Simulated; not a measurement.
A starting guess for CoSi2:

```
CELL_PARAMETERS angstrom
      4.28050     0.00000     0.00000
     -2.14025     3.70703     0.00000
      0.00000     0.00000     4.63477
ATOMIC_POSITIONS crystal
  Co 0.00000 0.00000 0.00000
  Si 0.33333 0.66667 0.50000
  Si 0.66667 0.33333 0.50000
```
Starting moments (μB, in the order of the atoms Co Si Si): 3.0 0.0 0.0.

**Question.** What pressure does DFT-PBE with PAW potentials find here?

**Answer.** -13.4 GPa.

**Question.** Cell and atoms are relaxed under the start's symmetry. What changes?

**Answer.** The volume shrinks by 48.6 % and the energy changes by -1132 meV/atom; space group P6/mmm. Structure at the end of this first relaxation, on a coarse k-mesh:
```
CELL_PARAMETERS angstrom
      4.16322     0.00000     0.00000
     -2.08161     3.60546     0.00000
      0.00000     0.00000     2.51849
ATOMIC_POSITIONS crystal
  Co 0.00000 0.00000 0.00000
  Si 0.33333 0.66667 0.50000
  Si 0.66667 0.33333 0.50000
```

The cell is a constructed one: a structure type filled with these elements; neither database checked (COD, Materials Project) lists it. It is not the phase usual at ambient conditions (space group No. 225). The PBE relaxation kept the symmetry of its start; its stability against distortions is not shown here. The runs shown start from the moments given; the last run of the workflow is ferromagnetic, the only order run, not a proven ground state. The cell computed holds one magnetic atom, so no antiferromagnetic order was within reach.

Potentials: the later of the program's two PAW sets.
